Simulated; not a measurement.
The cell is the one relaxed in the Materials Project (mp-1067833), not relaxed further here; entries there can be hypothetical.

An input for SnI₃ and the output that it gave: DFT, PBE, all-electron LAPW, scalar-relativistic.

Command: `dft run input.yaml --threads 1 --pin off --max-ram 3072MiB --backend cpu --events-out ev --progress --plain --runs-dir out` The run took about 61 s on 1 thread of a shared machine.

```yaml
crystal:
  lattice:
    - [6.015188, 0.0, 0.0]
    - [0.0, 6.015188, 0.0]
    - [0.0, 0.0, 6.015188]
  atoms:
    - { symbol: Sn, position: [0.0, 0.0, 0.0] }
    - { symbol: I, position: [0.5, 0.0, 0.0] }
    - { symbol: I, position: [0.0, 0.0, 0.5] }
    - { symbol: I, position: [0.0, 0.5, 0.0] }
kpoints:
  mp_grid: { grid: [6, 6, 6] }
  band_path:
    path:
      - [0.0, 0.0, 0.0]
      - [0.0, 0.5, 0.0]
      - [0.5, 0.5, 0.0]
      - [0.0, 0.0, 0.0]
      - [0.5, 0.5, 0.5]
      - [0.0, 0.5, 0.0]
      - [0.5, 0.5, 0.5]
      - [0.5, 0.5, 0.0]
    npoints: 8
scf:
  occupations: { method: fermi_dirac, width: 0.08 }
hamiltonian:
  xc: pbe
  pseudopotentials: { kind: all_electron, lapw: { basis_error: 0.0005 } }
output:
  forces: true
  stress: true
  eigenvalues: true
  populations: true
  dos: { projected: true, de: 0.2, e_range: [-14, 8] }
```

Output:

```
Sn: projections on atomic orbitals take those of the free atom 1s2 2s2 2p6 3s2 3p6 3d10 4s2 4p6 4d10 5s2 5p2, of charge +0.00 (hamiltonian.pseudopotentials.projection_atoms)
I: projections on atomic orbitals take those of the free atom 1s2 2s2 2p6 3s2 3p6 3d10 4s2 4p6 4d10 5s2 5p5, of charge +0.00 (hamiltonian.pseudopotentials.projection_atoms)
LAPW: plane waves up to 7.671 Å⁻¹, error target 5.0e-4 eV per atom; small_component_spin mean_spin; Sn in spheres of 1.524 Å, 22 of its electrons in bands, Dirac shells []; I in spheres of 1.484 Å, 25 of its electrons in bands, Dirac shells []
Engine: dft
Pseudopotentials: kind: all_electron
Pseudopotential: Sn, LAPW, valence charge 22, Koelling and Harmon's equation, gaussian nucleus
Pseudopotential: I, LAPW, valence charge 25, Koelling and Harmon's equation, gaussian nucleus
Functional definition: PBE
  parameter kappa = 0.804
  parameter beta = 0.06672455060314922
  exchange = pbe_x(kappa = kappa, mu = beta*pi^2/3)
  correlation = pbe_c(beta = beta)
Crystal: 4 atoms, lattice volume = 217.644 Å³
Basis set: ecut = 224.18645789072374 eV, 1647 PW (Γ), exchange–correlation at level 2
Bands: 59, of which v1, the nominal top of the filled ones, is band 49 counted from 1 (48 counted from 0)
Symmetry: 48 space group operations
Space group: Pm-3m (ITA 221), of the structure as read, at distance tolerance 6.0e-5 Å
k-points: 20 of 216
Non-local potential: Sn, projectors of the file, none
Non-local potential: I, projectors of the file, none
Initial density: superposition of atomic densities (chi_scale 0.1, normalization cell, long waves kept (reshape's long-wave potential 0.05 eV rms))
Initial wavefunctions: plane waves of lowest kinetic energy (no species holds an atomic orbital)
Functional: x = pbe(κ = 0.804, μ = 0.2195149727645171), c = pbe(β = 0.06672455060314922)
iter 1 solved again at ethr=1.26e-3 eV; its pass at ethr=1.00e-1 eV (dr2=1.22e0 eV) is discarded
SCF iter   1: F=—  HF=-749016.557438 eV  |F-HF|=—  |Δ(HF+E_count)|=         —  Δρ=1.24e-2  dr2=1.21e0  ethr=1.26e-3  ⟨swp⟩=2.2  Hψ=7629  notcnv=0
preconditioner: auto → LDOS  [metal: Δε(μ)=0.102 eV  Ē_g=10.508 eV  σ=0.080 eV  W_gap=0.31  n_scr=56 (ndim 8)  ℏωp=12.6 eV  f_vac=0.376  D(μ)=1.38/eV (n_scr^D=6)  β→1.0]
iter 2 solved again at ethr=9.74e-5 eV; its pass at ethr=1.25e-3 eV (dr2=9.45e-2 eV) is discarded
SCF iter   2: F=—  HF=-749016.156100 eV  |F-HF|=—  |Δ(HF+E_count)|=   4.01e-1  Δρ=5.99e-3  dr2=9.44e-2  ethr=9.74e-5  ⟨swp⟩=2.0  Hψ=6255  notcnv=0
SCF iter   3: F=—  HF=-749016.114958 eV  |F-HF|=—  |Δ(HF+E_count)|=   4.11e-2  Δρ=1.38e-3  dr2=1.04e-2  ethr=9.73e-5  ⟨swp⟩=3.0  Hψ=3812  notcnv=0
SCF iter   4: F=—  HF=-749016.112405 eV  |F-HF|=—  |Δ(HF+E_count)|=         —  Δρ=2.18e-4  dr2=1.69e-4  ethr=1.07e-5  ⟨swp⟩=3.0  Hψ=3539  notcnv=0
the basis was enlarged: its passes take 529.1 KiB over the memory plan, 1 of 1 planned eigensolver slots
SCF iter   5: F=—  HF=-749016.112453 eV  |F-HF|=—  |Δ(HF+E_count)|=   4.77e-5  Δρ=3.79e-5  dr2=4.68e-6  ethr=1.74e-7  ⟨swp⟩=3.0  Hψ=3630  notcnv=0
SCF iter   6: F=—  HF=-749016.112438 eV  |F-HF|=—  |Δ(HF+E_count)|=   1.49e-5  Δρ=1.07e-5  dr2=2.54e-7  ethr=4.83e-9  ⟨swp⟩=3.0  Hψ=3512  notcnv=0
SCF iter   7: F=-749016.112437 eV  HF=-749016.112437 eV  |F-HF|=2.37e-8  |Δ(HF+E_count)|=   5.71e-7  Δρ=3.77e-6  dr2=2.10e-8  ethr=2.62e-10  ⟨swp⟩=3.0  Hψ=3630  notcnv=0
SCF 1 converged in 7 iterations: F = -749016.112437 eV  dr2 = 2.10e-8
NSCF: frozen V_eff on 57 k-points
SCF converged after 7 iterations
Free energy (F): -749016.112437 eV
Harris-Foulkes:  -749016.112437 eV  (|F-HF|=2.37e-8)
Internal energy: -749016.041281 eV  (E = F + TS)
E sigma→0 (E₀):  -749016.076859 eV
Entropy (-TS):   -0.071157 eV (-17.789 meV/atom)
Fermi energy:    3.237756 eV
--- Per-component energies (eV) ---
  E_band       = -5315.557572
  E_kinetic    = 791616.236972
  E_xc         = -19317.111859
  E_electrostatic = -1521315.166393  (all electrons and nuclei)
  E_smearing   = -0.071157  (= −TS)
  E_closure    = 0.000000  (closes the sum)
  E_atoms      = -749006.745912  (free atoms, spherical and without spin; not in F)
  Σ components = -749016.112437   (vs F -749016.112437, Δ=0.00e0)
  Basis errors (estimates in eV, not in F): energy 2.5e-4 per atom: plane waves 2.4e-4 (1.3e-4 summed), levels above the bands 1.5e-47, relativity 1.8e-8, radial functions 1.0e-5, core shells 2.8e-9; eigenvalues (radial functions only) 1.1e-6; not estimated: angular momenta, meshes, grids; target (lapw.basis_error) 5.0e-4; muffin-tin radii Sn 1.524 Å, I 1.484 Å
--- Forces (eV/Å), atoms counted from 1 ---
  atom   1  Sn     0.00000000    -0.00000000     0.00000000
  atom   2  I     -0.00000000     0.00000000     0.00000000
  atom   3  I     -0.00000000     0.00000000     0.00000000
  atom   4  I     -0.00000000    -0.00000000     0.00000000
  max |Σ_I F_I| component: 3.55e-30 eV/Å
--- Stress (GPa, compression-positive) ---
        0.224586       0.000000      -0.000000
        0.000000       0.224586       0.000000
       -0.000000       0.000000       0.224586
  P = ⅓ Tr σ = 0.2246 GPa (2.246 kbar)
--- Band table (eV; the first three rows and the last of 20) ---
  k-point 0: bands = ["-170.8687", "-170.8687", "-170.8687", "-126.1037", "-117.9940", "-117.9940", "-117.9940", "-117.7927", "-117.7927", "-117.7927", "-117.7927", "-117.7927", "-117.7927", "-81.8886", "-81.8886", "-81.8886", "-40.7711", "-40.7706", "-40.7706", "-40.7085", "-40.7085", "-40.7085", "-40.7076", "-40.7076", "-40.7076", "-40.5363", "-40.5363", "-40.5363", "-40.5363", "-40.5363", "-40.5359", "-18.1175", "-18.1175", "-18.0812", "-18.0812", "-18.0812", "-8.9177", "-7.9452", "-7.9452", "-1.7226", "-0.4975", "-0.4975", "-0.4975", "2.5689", "2.5689", "2.5689", "2.6391", "2.6391", "2.6391", "8.1678", "9.0781", "9.0781", "9.0781", "9.7918", "9.7918", "9.7918", "10.1186", "10.1186", "13.5571"]
  k-point 1: bands = ["-170.8687", "-170.8687", "-170.8687", "-126.1037", "-117.9940", "-117.9940", "-117.9940", "-117.7927", "-117.7927", "-117.7927", "-117.7927", "-117.7927", "-117.7927", "-81.8886", "-81.8886", "-81.8886", "-40.7711", "-40.7707", "-40.7707", "-40.7085", "-40.7085", "-40.7085", "-40.7077", "-40.7077", "-40.7076", "-40.5363", "-40.5363", "-40.5363", "-40.5363", "-40.5363", "-40.5360", "-18.1175", "-18.1170", "-18.0813", "-18.0813", "-18.0812", "-8.8705", "-8.0038", "-7.9445", "-2.1728", "-0.4677", "-0.4677", "0.2317", "2.5040", "2.5040", "2.5391", "2.6175", "2.6175", "2.6296", "8.3947", "8.6930", "9.1200", "9.1834", "9.1834", "9.9650", "9.9650", "10.1457", "10.3917", "12.8582"]
  k-point 2: bands = ["-170.8687", "-170.8687", "-170.8687", "-126.1037", "-117.9940", "-117.9940", "-117.9940", "-117.7927", "-117.7927", "-117.7927", "-117.7927", "-117.7927", "-117.7927", "-81.8886", "-81.8886", "-81.8886", "-40.7710", "-40.7707", "-40.7707", "-40.7085", "-40.7083", "-40.7083", "-40.7079", "-40.7079", "-40.7076", "-40.5363", "-40.5363", "-40.5363", "-40.5363", "-40.5362", "-40.5360", "-18.1175", "-18.1162", "-18.0815", "-18.0815", "-18.0812", "-8.7490", "-8.1488", "-7.9430", "-2.6458", "-0.4042", "-0.4042", "1.3308", "2.3367", "2.3367", "2.4812", "2.6149", "2.6149", "2.7661", "6.8553", "8.9571", "9.2128", "9.3267", "9.3267", "10.1091", "10.4500", "10.4500", "11.1232", "12.3618"]
  k-point 19: bands = ["-170.8687", "-170.8687", "-170.8687", "-126.1037", "-117.9940", "-117.9940", "-117.9940", "-117.7927", "-117.7927", "-117.7927", "-117.7927", "-117.7927", "-117.7927", "-81.8886", "-81.8886", "-81.8886", "-40.7707", "-40.7707", "-40.7707", "-40.7081", "-40.7081", "-40.7081", "-40.7080", "-40.7080", "-40.7080", "-40.5364", "-40.5362", "-40.5362", "-40.5362", "-40.5362", "-40.5362", "-18.1149", "-18.1149", "-18.0818", "-18.0818", "-18.0818", "-8.2420", "-8.2420", "-8.2420", "-4.5318", "1.4250", "1.4250", "1.4250", "2.0018", "2.0018", "3.2404", "3.2404", "3.2404", "4.8791", "4.8791", "4.8791", "5.1097", "8.7612", "11.2271", "11.2271", "11.2271", "11.8502", "11.8502", "11.8502"]
--- Löwdin populations: 4 sites ---
  site symbol       q [e]
     0     Sn     49.6253
     1      I     53.0756
     2      I     53.0756
     3      I     53.0756
  spilling = 0.000707 (of n_electrons = 209.000000)
```
